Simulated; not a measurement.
# Settings compared: LuSi$_{2}$Rh$_{2}$

input.yaml:

```yaml
crystal:
  lattice:
    - [0.0, 4.02242614, 0.0]
    - [4.02242614, 0.0, 0.0]
    - [2.01121357, 2.01121357, -4.89026106]
  atoms:
    - { symbol: Si, position: [0.375, 0.375, 0.25] }
    - { symbol: Si, position: [0.625, 0.625, 0.75] }
    - { symbol: Rh, position: [0.75, 0.25, 0.5] }
    - { symbol: Rh, position: [0.25, 0.75, 0.5] }
    - { symbol: Lu, position: [0.0, 0.0, 0.0] }
  symmetry: { tolerance: 0.0003 }
kpoints:
  mp_grid: { grid: [5, 5, 5], shift: [0, 0, 0] }
magnetization:
  spin_polarized: false
scf:
  occupations: { method: fermi_dirac }
hamiltonian:
  pseudopotentials: { kind: paw }
  xc: r2scan
basis:
  ecutwfc: 500
output:
  forces: true
  stress: true
  eigenvalues: true
  write_density: true
  write_potential: true
  elf: true
  volumetric_format: npy
```

The command:

```bash
dft run input.yaml --threads 1 --pin off --max-ram 2560MiB --backend cpu --events-out ev --progress --plain --runs-dir out
```

Origin of the cell: a known structure type with other elements, at an estimated volume, so it need not be a known compound.

The smearing width isn't typed, so it takes its default of 0.1 eV.

Output of this run (shortened):

```
Warning: crystal.lattice misses the space group found at crystal.symmetry.tolerance 3.0e-4 in a digit that the deck types, which is why this is a warning: making the lattice exact moves one o […]
Pseudopotentials: kind: paw
Pseudopotential: Si, paw, valence charge 4, recommended cutoff 500 eV (meta_gga), Si.paw
Pseudopotential: Rh, paw, valence charge 17, recommended cutoff 500 eV (meta_gga), Rh.paw
Pseudopotential: Lu, paw, valence charge 25, recommended cutoff 500 eV (meta_gga), Lu.paw
Functional definition: r2SCAN
  exchange = r2scan_x(k0 = k0, k1 = k1, a1 = a1)
  correlation = r2scan_c
Crystal: 5 atoms, lattice volume = 79.124 Å³
Basis set: ecut = 500 eV, 2049 PW (Γ), exchange–correlation on 120×120×180 points (64 copies of the dense FFT grid, shifted against one another)
Bands: 41, of which v1, the nominal top of the filled ones, is band 34 counted from 1 (33 counted from 0)
[… 12 lines left out …]
Initial density: superposition of atomic densities (neutral atoms: chi_scale 0, normalization atom), corrected by the library's trained network
Functional: x = r2scan, c = r2scan; τ floored in thin density (d = 2e-4 eV/Å³)
SCF iter   1: F=—  HF=-28858.130579 eV  Δρ=9.95e-3  dr2=7.98e-2  dr2_τ=7.01e-2
SCF iter   2: F=—  HF=-28858.153547 eV  Δρ=6.43e-3  dr2=2.52e-2  dr2_τ=4.43e-3  defer=15
SCF iter   3: F=—  HF=-28858.143285 eV  Δρ=4.24e-3  dr2=1.09e-2  dr2_τ=7.01e-4  defer=15
SCF iter   4: F=—  HF=-28858.142553 eV  Δρ=1.33e-3  dr2=2.65e-3  dr2_τ=1.66e-4  defer=15
SCF iter   5: F=—  HF=-28858.142342 eV  Δρ=5.15e-4  dr2=2.26e-4  dr2_τ=9.74e-6  defer=15
SCF iter   6: F=—  HF=-28858.142386 eV  Δρ=1.54e-4  dr2=3.26e-5  dr2_τ=6.19e-7  defer=15
SCF iter   7: F=—  HF=-28858.142392 eV  Δρ=5.06e-5  dr2=3.06e-6  dr2_τ=1.69e-7  defer=15
SCF iter   8: F=—  HF=-28858.142392 eV  Δρ=1.37e-5  dr2=1.41e-7  dr2_τ=7.17e-9  defer=15
SCF iter   9: F=-28858.142392 eV  HF=-28858.142392 eV  Δρ=7.11e-6  dr2=6.18e-8  dr2_τ=2.49e-9
SCF 1 converged in 9 iterations: F = -28858.142392 eV  dr2 = 6.18e-8
SCF converged after 9 iterations
Free energy (F): -28858.142392 eV
Harris-Foulkes:  -28858.142392 eV  (|F-HF|=3.29e-8)
Internal energy: -28858.081039 eV  (E = F + TS)
E sigma→0 (E₀):  -28858.111715 eV
Entropy (-TS):   -0.061353 eV (-12.271 meV/atom)
Fermi energy:    16.808407 eV
--- Per-component energies (eV) ---
  E_band       = -264.523129
  E_kinetic    = 1658.944636
  E_local      = -11020.536966  (includes V_loc(G=0)·N_el)
  E_nonlocal   = 1326.129573
  E_hartree    = 4464.372644
  E_xc         = -757.638776
  E_vxc        = -1030.901866  (∫ρ·V_xc dr)
  E_paw        = -15630.506714  (= ΣΔE_a)
  E_vpaw       = -190.734905  (= ΣTr[D̂ρ^β])
  E_aug_tail   = 0.001261  (compensation charges beyond the density's cutoff)
  E_vtau       = 63.817590  (kinetic-family band-sum trace: ∫τ·v_τ [+ j·A + Jᵃ·Aᵃ] dr)
  E_ewald      = -8898.631434
  E_core_change = -0.215262  (= ΣΔE_core)
  E_smearing   = -0.061353  (= −TS)
  Σ components = -28858.142392   (vs F -28858.142392, Δ=0.00e0)
--- Forces (eV/Å), atoms counted from 1 ---
  atom   1  Si    -0.000000    -0.000000     0.866304
  atom   2  Si     0.000000     0.000000    -0.866304
  atom   3  Rh     0.000000     0.000000    -0.000000
  atom   4  Rh    -0.000000    -0.000000     0.000000
  atom   5  Lu     0.000000     0.000000     0.000000
  max |Σ_I F_I| component: 1.30e-18 eV/Å
--- Stress (GPa, compression-positive) ---
        0.966250       0.000000      -0.000000
        0.000000       0.966250      -0.000000
       -0.000000      -0.000000       2.303384
  P = ⅓ Tr σ = 1.4120 GPa (14.120 kbar)
```

The same input was run again with these changes:

1. `hamiltonian.hubbard` default → { sites: [{ species: Rh, l: d, u_eff: 5.0 }], double_counting: amf }; `scf.occupations.method` fermi_dirac → gaussian; `scf.occupations.width` default → 0.1
2. `basis.xc_grid` default → 2; `kpoints.mp_grid.grid` [5, 5, 5] → [2, 2, 2]
3. `scf.eigensolver.kind` default → davidson
4. `hamiltonian.hubbard` default → { sites: [{ species: Rh, l: d, u_eff: 3.0 }], double_counting: fll }; `scf.n_extra_bands` default → 4

```csv
run,end,SCF iterations,P (GPa),max force component (eV/Å),moment (μB),ΔE(σ→0) (meV/atom)
base,converged,9,1.41,0.866,–,0
1,converged,12,1.70,0.968,–,–
2,converged,10,-0.09,0.180,–,-67.64
3,converged,10,1.41,0.866,–,0.00
4,converged,13,0.99,0.694,–,–
```

Energies are compared only where functional, datasets, charge and starting cell are the same.

Not properties of the system: run 2 (too coarse or loose: `kpoints.mp_grid.grid` = [2, 2, 2]).

Caveats of the base run: no moments, though an odd count or open d shells may carry them; no spin-orbit coupling, though heavy elements are present; the k mesh is coarse if the cell is a metal.

The base run took 10 s on 1 thread of AMD EPYC 7R43 64-Core Processor (Zen 3) (shared host), peak memory 0.63 GiB, from the program's own first density.
